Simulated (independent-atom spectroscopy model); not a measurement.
Model calculation of the angle-resolved photoelectron peak ratio of a uniform film on a substrate, with effective attenuation lengths from TPP-2M inelastic mean free paths (nominal band gaps) corrected for elastic scattering by the single-scattering albedo, Dirac-Hartree-Slater cross sections, magic-angle geometry in the dipole approximation. Angles are from the surface normal. Film BN (1.9 g/cm³) on GaAs (5.32 g/cm³), photon energy 1486.7 eV, peaks N 1s (film) and Ga 2p3/2 (substrate).

Attenuation lengths: 2.89 nm for the film peak in the film, 1.20 nm for the substrate peak in the film and 0.826 nm in the substrate.

Q: The model is R = R∞·[1 − exp(−d/(L_f cos θ))]/exp(−d/(L_s cos θ)), with L_f and L_s the lengths of the film and substrate peaks in the film, and R∞ = 0.6136 the ratio of the two bulk signals. How thick is the film?

```
emission angle (°)  film/substrate ratio
                 0                  32.9
                10                  35.3
                20                  44.0
                30                  65.9
                40                   128
                45                   206
```

A: d = 5.0 nm. At normal emission 1 − exp(−d/L_f) = 0.823 and exp(−d/L_s) = 0.0154, which gives R ≈ 32.9.
